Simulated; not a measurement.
# TiV2O7 — coordination and ¹⁷O quadrupole coupling

Cell: a Materials Project structure (computed, not necessarily an observed phase), taken as it stands.

```
Ti V O
1.0
     8.58351    0.00000    0.00000
     0.00000    8.58351    0.00000
     0.00000    0.00000    8.58351
Ti V O
4 8 28
Direct
  0.00000 0.00000 0.00000
  0.00000 0.50000 0.50000
  0.50000 0.00000 0.50000
  0.50000 0.50000 0.00000
  0.11902 0.88098 0.38098
  0.11902 0.61902 0.88098
  0.38098 0.38098 0.38098
  0.38098 0.11902 0.88098
  0.61902 0.61902 0.61902
  0.61902 0.88098 0.11902
  0.88098 0.11902 0.61902
  0.88098 0.38098 0.11902
  0.00000 0.00000 0.50000
  0.00000 0.50000 0.00000
  0.06435 0.69234 0.40032
  0.06435 0.80766 0.90032
  0.09968 0.56435 0.69234
  0.09968 0.93565 0.19234
  0.19234 0.09968 0.93565
  0.19234 0.40032 0.43565
  0.30766 0.59968 0.93565
  0.30766 0.90032 0.43565
  0.40032 0.06435 0.69234
  0.40032 0.43565 0.19234
  0.43565 0.30766 0.90032
  0.43565 0.19234 0.40032
  0.50000 0.50000 0.50000
  0.50000 0.00000 0.00000
  0.56435 0.69234 0.09968
  0.56435 0.80766 0.59968
  0.59968 0.56435 0.80766
  0.59968 0.93565 0.30766
  0.69234 0.09968 0.56435
  0.69234 0.40032 0.06435
  0.80766 0.59968 0.56435
  0.80766 0.90032 0.06435
  0.90032 0.06435 0.80766
  0.90032 0.43565 0.30766
  0.93565 0.19234 0.09968
  0.93565 0.30766 0.59968
```

Atom numbers follow the list; atoms alike are taken as one site, whose name carries the number of the first.

Method: Kohn–Sham DFT, r2SCAN, plane waves and PAW, scalar-relativistic, 500 eV cutoff, Γ-centred 3×3×3 k-points, Fermi–Dirac smearing 0.02 eV.

Q(¹⁷O) = -25.58 mb.

(1) Order the O environments from the weakest to the strongest quadrupole coupling.
A. O13: 2 V at 1.77 Å, angle 180°
B. O15: 1 V at 1.69 Å, 1 Ti at 1.94 Å, angle 159°

## Answers

(1) B (1.95 MHz, η = 0.55), A (2.78 MHz, η = 0.00).

An axis of threefold or higher order runs through O13, so V_zz lies along it and η is zero. At O15 V_zz points along the line of its two bonds (within 5°). Like point charges on the first shell alone (each adding as 1/d³) would give the same order.

The largest force is 0.4 eV/Å, so the atoms aren't at the calculated equilibrium and relaxing them would move these values.

The run behind this (40 atoms in its input) took 1.7 min on one thread of Arm Neoverse V2. Command: `dft run input.yaml --threads 1 --pin off --max-ram 2560MiB --backend cpu --events-out ev --progress --plain --runs-dir out`. The host was shared, and the program was a development build.
